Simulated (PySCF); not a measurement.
**Data sheet of Br4Sn (SMILES [Br][Sn]([Br])([Br])[Br])**

**Molecular properties.** Dipole moment: 0.00 D (PBE/def2-TZVP, PySCF) [1]. Dipole moment: 0.00 D (ωB97X/def2-TZVP, PySCF) [1]. Highest occupied level: -7.61 eV (PBE/def2-TZVP, PySCF) [1]. Highest occupied level: -11.28 eV (ωB97X/def2-TZVP, PySCF) [1]. Mean static polarisability: 127 bohr³ (PBE/def2-TZVP, PySCF) [1]. Mean static polarisability: 121 bohr³ (ωB97X/def2-TZVP, PySCF) [1]. Orbital gap: 3.03 eV (PBE/def2-TZVP, PySCF) [1]. Orbital gap: 9.37 eV (ωB97X/def2-TZVP, PySCF) [1].

[1] gas phase, geometry B3LYP-D3(BJ)/def2-SVP.

Each value carries the errors of the level beside it; levels differ from row to row.
